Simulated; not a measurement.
Each is relaxed and computed with plane-wave PAW PBE. Which has the smallest gap, or none?
A. BAs, Pm-3n (B on 6c, As on 6d)
B. InP, P4_2/mnm (In on 4g, P on 4f)
C. SnO, P3_221 (Sn on 3a, O on 3b)
D. InAs, P3_221 (In on 3a, As on 3b)

D, InAs, P3_221 (In on 3a, As on 3b). InAs: at the border of metal and semiconductor (only 0.04 eV between filled and empty states on the 11×11×5 k-mesh, which can miss the band edges); BAs: gap 0.57 eV (indirect); SnO: gap 0.73 eV (indirect); InP: gap 0.57 eV. Constructed cells (a structure type filled with these elements, in neither database checked): InAs, P3_221 (In on 3a, As on 3b); SnO, P3_221 (Sn on 3a, O on 3b). Typed or built starts, not in the databases checked: BAs, Pm-3n (B on 6c, As on 6d); InP, P4_2/mnm (In on 4g, P on 4f). Not the usual ambient phase: InAs, P3_221 (In on 3a, As on 3b); BAs, Pm-3n (B on 6c, As on 6d); SnO, P3_221 (Sn on 3a, O on 3b); InP, P4_2/mnm (In on 4g, P on 4f). Weakly bound layers, chains or molecules computed without a dispersion correction, so cells and soft constants are ill determined: SnO, P3_221 (Sn on 3a, O on 3b). All cells were relaxed under the symmetry of their starts (and spin orders); stability against distortions was not tested throughout. Spin–orbit coupling is left out wherever it is not named.

Potentials: the later of the program's two PAW sets.
